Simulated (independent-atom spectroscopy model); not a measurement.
Model calculation of the angle-resolved photoelectron peak ratio of a uniform film on a substrate, with effective attenuation lengths from TPP-2M inelastic mean free paths (nominal band gaps) corrected for elastic scattering by the single-scattering albedo, Dirac-Hartree-Slater cross sections, magic-angle geometry in the dipole approximation. Angles are from the surface normal. Film CuO (5.68 g/cm³) on Si (2.33 g/cm³), photon energy 1486.7 eV, peaks Cu 2p3/2 (film) and Si 2s (substrate).

Attenuation lengths: 0.981 nm for the film peak in the film, 2.05 nm for the substrate peak in the film and 2.75 nm in the substrate.

Q: The model is R = R∞·[1 − exp(−d/(L_f cos θ))]/exp(−d/(L_s cos θ)), with L_f and L_s the lengths of the film and substrate peaks in the film, and R∞ = 5.347 the ratio of the two bulk signals. How thick is the film?

```
emission angle (°)  film/substrate ratio
                 0                  35.1
                10                  36.2
                20                  39.9
                30                  47.6
                40                  63.7
                45                  78.4
                50                   103
                55                   147
```

A: d = 3.9 nm. At normal emission 1 − exp(−d/L_f) = 0.981 and exp(−d/L_s) = 0.149, which gives R ≈ 35.1.
